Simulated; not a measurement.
**MgH₈I₂O₁₀: 17O NMR of the central transition**

Cell: a Materials Project structure (computed, not necessarily an observed phase).

Space group P2_1/c (No. 14); a = 8.4354, b = 6.7016, c = 8.5382 Å, β = 100.09°.

| site | Wyckoff | site symmetry | x | y | z |
| --- | --- | --- | --- | --- | --- |
| Mg | 2b | -1 | 0.5000 | 0.5000 | 0.5000 |
| H3 | 4e | 1 | 0.7716 | 0.2269 | 0.0559 |
| H7 | 4e | 1 | 0.7636 | 0.1179 | 0.2222 |
| H9 | 4e | 1 | 0.6513 | 0.9988 | 0.7564 |
| H13 | 4e | 1 | 0.4897 | 0.1181 | 0.6863 |
| I | 4e | 1 | 0.1634 | 0.3226 | 0.9681 |
| O23 | 4e | 1 | 0.6188 | 0.7225 | 0.9791 |
| O25 | 4e | 1 | 0.7319 | 0.3935 | 0.6054 |
| O29 | 4e | 1 | 0.5594 | 0.4277 | 0.2861 |
| O33 | 4e | 1 | 0.1542 | 0.3861 | 0.7587 |
| O37 | 4e | 1 | 0.8377 | 0.4257 | 0.9438 |

One atom of each set is listed.

The numbers come from a DFT calculation (r2SCAN, plane waves and PAW, scalar-relativistic, 500 eV cutoff, Γ-centred 3×4×3 k-points, Fermi–Dirac smearing 0.02 eV).

17O has I = 5/2 and Q = -25.58 mb (Pyykkö 2018); at 16.4 T its Larmor frequency is ν₀ = 94.7 MHz. Only the quadrupole interaction is simulated: positions count from each site's isotropic chemical shift, and shift anisotropy, dipolar and J coupling are left out.

Question: What does the 17O spectrum (static powder) show for each site?

Answer: 

```tsv
site	first shell	C_Q (MHz)	η	P_Q (MHz)	δ_QIS (ppm)	breadth (kHz)
O23	1 I at 1.84 Å, 1 Mg at 2.13 Å; also 1 H at 1.69 Å	-9.32	0.18	9.38	-58.8	33.3
O25	2 H at 0.99–1.00 Å, 1 Mg at 2.13 Å	8.32	0.81	9.19	-56.5	39.8
O29	2 H at 0.99 Å, 1 Mg at 2.04 Å	8.84	0.72	9.57	-61.3	42.6
O33	1 I at 1.83 Å; also 1 H at 1.83 Å	-9.00	0.09	9.01	-54.4	28.9
O37	1 I at 1.85 Å; also 2 H at 1.79–1.91 Å	-9.51	0.11	9.53	-60.7	32.9
```

δ_QIS = −(ν_Q²/30ν₀²)[I(I+1) − 3/4](1 + η²/3) × 10⁶ ppm with ν_Q = 3|C_Q|/[2I(2I−1)]; it falls as 1/B₀² in ppm, and the breadth as 1/B₀ in kHz.

At O33 and O37 V_zz points along its bond to I (within 3°) in each case. At O23 V_zz points along the shorter of its two bonds, to I (within 2°). 

The largest force is 0.9 eV/Å, so the atoms aren't at the calculated equilibrium and relaxing them would move these values. Without spin–orbit coupling the gradients at and beside I can be off by some per cent, at some sites by more.

The run took 2 min of wall time (2 min of CPU time) and 2.2 GiB at its peak, on 1 thread of Intel Xeon 6975P-C (Granite Rapids) (x86_64; 16 cores open to the job, memory cap 3.0 GiB, no GPU), a shared host with a load of 0.3 a core.
